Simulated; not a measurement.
BiTe at a changed volume — coordination and Bi-209 quadrupole coupling

Cell: an entry of the Crystallography Open Database (COD), relaxed with PBE at fixed cell and then changed (volume scaled by 1.04, ions relaxed).

```xyz
12
Lattice="4.4802 0.0000 0.0000 -2.2401 3.8800 0.0000 0.0000 0.0000 24.3665" Properties=species:S:1:pos:R:3 pbc="T T T"
Bi    0.0000    0.0000    3.0705
Bi    0.0000    0.0000   21.2959
Bi    0.0000    2.5866    7.0862
Bi    2.2401    1.2933   17.2803
Bi    2.2401    1.2933   11.3480
Bi    0.0000    2.5866   13.0185
Te    0.0000    2.5866    1.3754
Te    2.2401    1.2933   22.9911
Te    2.2401    1.2933    5.0923
Te    0.0000    2.5866   19.2742
Te    0.0000    0.0000    8.8011
Te    0.0000    0.0000   15.5653
```

Sites (sets of like atoms) are named by element and the number of their first atom in this list.

Level of theory: DFT, PBE, plane waves and PAW, scalar-relativistic, 420 eV cutoff, Γ-centred 11×11×2 k-points, Fermi–Dirac smearing 0.05 eV.

Q(Bi-209) = -516.0 mb.

**Question.** Rank these Bi sites by |C_Q|, smallest first.
A. Bi1: 6 Te at 3.09–3.28 Å
B. Bi5: 3 Bi at 3.08 Å, 3 Te at 3.63 Å
C. Bi3: 6 Te at 3.10–3.27 Å

**Answer.** A (4.20 MHz, η = 0.00), C (17.5 MHz, η = 0.00), B (62.0 MHz, η = 0.00).

An axis of threefold or higher order runs through Bi1, Bi3 and Bi5, so V_zz lies along it and η is zero.

With no gap above 0.1 eV, as in a metal, the gradients can converge slowly in k. Spin–orbit coupling is left out, which by the program's warning shifts gradients at and beside heavy atoms such as Bi by some per cent, and by up to a factor of two. Newer work puts Q(²⁰⁹Bi) near −420 mb, which would lower these couplings by about a fifth.

The run behind this (12 atoms in its input) took 87 s of wall time on 4 threads of Intel Xeon Platinum 8259CL (Skylake/Cascade Lake), with a peak memory of 2.2 GiB. Command: `dft run input.yaml --threads 4 --pin off --max-ram 8192MiB --backend cpu --events-out ev --progress --plain --runs-dir out`. The host was shared, so the time is rough. The program was a development build.
